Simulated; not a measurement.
Nb2O5:
```cif
data_Nb8O20
_chemical_formula_sum 'Nb8 O20'
_space_group_name_H-M_alt 'C2/c'
_space_group_IT_number 15
_space_group_name_Hall '-C 2yc'
_cell_length_a 12.78559
_cell_length_b 4.88673
_cell_length_c 5.55259
_cell_angle_alpha 90.000
_cell_angle_beta 104.366
_cell_angle_gamma 90.000
loop_
_space_group_symop_operation_xyz
  'x, y, z'
  '-x, -y, -z'
  '-x, y, -z+1/2'
  'x, -y, z+1/2'
  'x+1/2, y+1/2, z'
  '-x+1/2, -y+1/2, -z'
  '-x+1/2, y+1/2, -z+1/2'
  'x+1/2, -y+1/2, z+1/2'
loop_
_atom_site_label
_atom_site_type_symbol
_atom_site_symmetry_multiplicity
_atom_site_Wyckoff_symbol
_atom_site_fract_x
_atom_site_fract_y
_atom_site_fract_z
_atom_site_occupancy
Nb1 Nb 8 f 0.35937 0.25858 0.24566 1
O1 O 8 f 0.20564 0.07039 0.12798 1
O2 O 4 e 0.00000 0.10579 0.75000 1
O3 O 8 f 0.38931 0.05206 0.52347 1
```
(The calculation used a cell of 14 atoms; values per cell refer to that cell.)

Relaxed at zero pressure with DFT-PBEsol with PAW potentials.

The volume is lowered by 3 % and shape and atoms relax at that volume. What pressure results, and how do the axes share the change?

3.3 GPa; a -0.5 %, b -0.9 %, c -1.0 %; the energy rises by 4 meV/atom.

The gap sampled on the k-mesh is 2.62 eV before. And after?

2.71 eV.

Give the new structure.


Space group C2/c (No. 15); a = 12.7183 Å, b = 4.8407 Å, c = 5.4953 Å, α = γ = 90.00°, β = 105.51°

```csv
atom,site,symmetry,x,y,z
Nb,8f,1,0.3607,0.2603,0.2511
O,8f,1,0.2063,0.0738,0.1280
O,4e,2,0.0000,0.0946,0.7500
O,8f,1,0.3921,0.0561,0.5358
```

The phase is kept; no other phase was compared at this pressure.

The first step of the workflow began from a Materials Project structure, measured or hypothetical; the Crystallography Open Database files this formula in space group No. 15, but the cells were not matched. Whether it is the stable phase at ambient conditions was not checked. The cell was relaxed with PBEsol under the symmetry of its start; whether a distortion lowers the energy is not shown. The run is not spin-polarised. Spin–orbit coupling is left out wherever it is not named.

Potentials: the earlier of the program's two PAW sets. The files were generated under PBE; for other functionals the program regenerates the frozen cores, and for LDA and PBEsol the local potential too.
